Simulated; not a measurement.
In PBE in a plane-wave PAW code, CdTe in the rock salt structure (Fm-3m) relaxes to a = 6.123 Å. Cd has 6 nearest neighbours from 3.06 Å (octahedral); Te has 6 nearest neighbours from 3.06 Å (octahedral). Its formation energy from the elements is -0.28 eV/atom, with no fitted shifts.

Electronic character: metallic (no gap).

The bulk modulus is 46.5 GPa.

This is a known high-pressure phase of the composition, computed here at zero pressure and temperature. The cell was relaxed with PBE under the symmetry of its start; its stability against distortions is not shown here. The references are the lowest solids computed at this level, not always the standard phases. Spin–orbit coupling is left out wherever it is not named.

Potentials: the later of the program's two PAW sets.
